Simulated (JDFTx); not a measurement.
An input for JDFTx (a modified build) (SrO2(001), vacuum; bohr, hartree) and the course of its log:

```
lattice \
  6.6976429199 0.0000000000 0.0000000000 \
  0.0000000000 6.6976429199 0.0000000000 \
  0.0000000000 0.0000000000 51.9674684272
coords-type Lattice
ion O 0.0000000000 0.0000000000 -0.2095581730 1
ion O 0.0000000000 0.0000000000 -0.1550514630 1
ion O 0.5000000000 0.5000000000 -0.0880216280 0
ion O 0.5000000000 0.5000000000 -0.0335149180 0
ion O 0.0000000000 0.0000000000 0.0335149180 0
ion O 0.0000000000 0.0000000000 0.0880216280 0
ion O 0.5000000000 0.5000000000 0.1550514630 1
ion O 0.5000000000 0.5000000000 0.2095581730 1
ion Sr 0.5000000000 0.5000000000 -0.1823048180 1
ion Sr 0.0000000000 0.0000000000 -0.0607682730 0
ion Sr 0.5000000000 0.5000000000 0.0607682730 0
ion Sr 0.0000000000 0.0000000000 0.1823048180 1
ion-species pseudo/o_pbe_v1.2.upf
ion-species pseudo/sr_pbe_v1.upf
elec-cutoff 20 100
elec-ex-corr gga-PBE
coulomb-interaction Slab 001
coulomb-truncation-embed 0 0 0
kpoint-folding 6 6 1
elec-smearing Fermi 0.003
lcao-params 10
elec-n-bands 52
converge-empty-states yes
electronic-scf nIterations 100 energyDiffThreshold 1e-07
ionic-minimize nIterations 10 energyDiffThreshold 1e-5 knormThreshold 4e-4
dump-name vac.$VAR
dump End State Ecomponents EigStats BandEigs Forces ElecDensity IonicPositions Fillings Kpoints Dtot
```

```
[the ionic steps are shown, and the last electronic cycles]
IonicMinimize: Iter:   0  F: -252.307258123774602  |grad|_K:  4.908e-03
IonicMinimize: Iter:   1  F: -252.307611126084282  |grad|_K:  3.221e-03  alpha:  1.000e+00  linmin: -8.967e-01
IonicMinimize: Iter:   2  F: -252.308036809383395  |grad|_K:  1.605e-03  alpha:  1.000e+00  linmin: -3.303e-01
IonicMinimize: Iter:   3  F: -252.308186240684876  |grad|_K:  1.364e-03  alpha:  1.000e+00  linmin: -4.861e-01
IonicMinimize: 	Wolfe criterion not satisfied: alpha: 1  (E-E0)/|gdotd0|: 0.0861512  gdotd/gdotd0: -1.00442 (taking cubic step)
IonicMinimize: Iter:   4  F: -252.308256434605312  |grad|_K:  8.949e-04  alpha:  4.371e-01  linmin:  5.315e-02
IonicMinimize: Iter:   5  F: -252.308297541042350  |grad|_K:  7.147e-04  alpha:  1.000e+00  linmin: -5.027e-01
IonicMinimize: Iter:   6  F: -252.308477503916890  |grad|_K:  6.843e-04  alpha:  1.000e+00  linmin: -2.473e-01
SCF: Cycle: 25   F: -252.308671018999291   dF: -5.499e-08   |Residual|: 7.325e-05   |deigs|: 1.653e-04
	FillingsUpdate:  mu: -0.121005682  nElectrons: 88.000000
SCF: Cycle: 26   F: -252.308671053672981   dF: -3.467e-08   |Residual|: 6.068e-05   |deigs|: 2.433e-04
SCF: Converged (|Delta E|<1.000000e-07 for 2 iters).
IonicMinimize: Iter:   7  F: -252.308671053672981  |grad|_K:  3.682e-04  alpha:  1.000e+00  linmin: -9.208e-02
IonicMinimize: Converged (|grad|_K<4.000000e-04).
```

This run gave no converged result. The electrons converged at the last geometry, but the relaxation ended without meeting its force or energy threshold; the structure isn't a minimum.
